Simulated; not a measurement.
According to plane-wave PAW PBE, MgSe in the wurtzite structure (P6_3mc) relaxes to a = 4.257 Å, c = 6.865 Å. Mg has 4 nearest neighbours from 2.59 Å (tetrahedral); Se has 4 nearest neighbours from 2.59 Å (tetrahedral). Its formation energy from the elements is -1.26 eV/atom, with no fitted shifts.

The Kohn–Sham gap is 2.56 eV (direct). The valence maximum lies at Γ and the conduction minimum at Γ. Electrons at the band edge weigh 0.18, 0.20, 0.20 mₑ (principal values). The hole mass is 0.19, 3.4, 3.4 mₑ (principal values).

The bulk modulus is 44.9 GPa.

A made-up cell: these elements were put on the sites of a structure type; the Crystallography Open Database copy checked does not list it. COD files the formula under space group No. 225, so this cell is another polymorph or a model. Its standing as an ambient phase is unchecked. Symmetry was held in the PBE relaxation; its stability against distortions is not shown here. The references are the lowest solids computed at this level, not always the standard phases. Spin–orbit coupling is left out wherever it is not named.

Potentials: the later of the program's two PAW sets.
